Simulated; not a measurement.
Q: Write an input for a single-point calculation of AcP with PBE (scalar-relativistic), a cutoff of 600 eV (density cutoff 5 times that), a Γ-centred 10×10×10 mesh and Gaussian smearing of 0.05 eV, without spin polarisation. Forces, stress and eigenvalues are wanted. The structure:
```
Ac P
1.0
     0.0000000000    3.5025200898    3.5025200898
     3.5025200898    0.0000000000    3.5025200898
     3.5025200898    3.5025200898    0.0000000000
Ac P
1 1
Direct
  0.0000000000 0.0000000000 0.0000000000
  0.2500000000 0.2500000000 0.2500000000
```

A: 
```yaml
crystal:
  lattice:
    - [0.0, 3.5025200898, 3.5025200898]
    - [3.5025200898, 0.0, 3.5025200898]
    - [3.5025200898, 3.5025200898, 0.0]
  atoms:
    - { symbol: Ac, position: [0.0, 0.0, 0.0] }
    - { symbol: P, position: [0.25, 0.25, 0.25] }
basis:
  ecutwfc: 600
  ecutrho_ratio: 5
kpoints:
  mp_grid: { grid: [10, 10, 10] }
hamiltonian:
  xc: pbe
scf:
  occupations: { method: gaussian, width: 0.05 }
output:
  forces: true
  stress: true
  eigenvalues: true
```

Run as written, it has 26 valence electrons, 2837 plane waves at Γ, 24 symmetry operations and 47 irreducible k-points; it took 8 SCF iterations in all. It took of the order of 19 core-seconds on a shared host.

The cell came from substitution into a structure type; whether the compound takes it is for experiment to say.
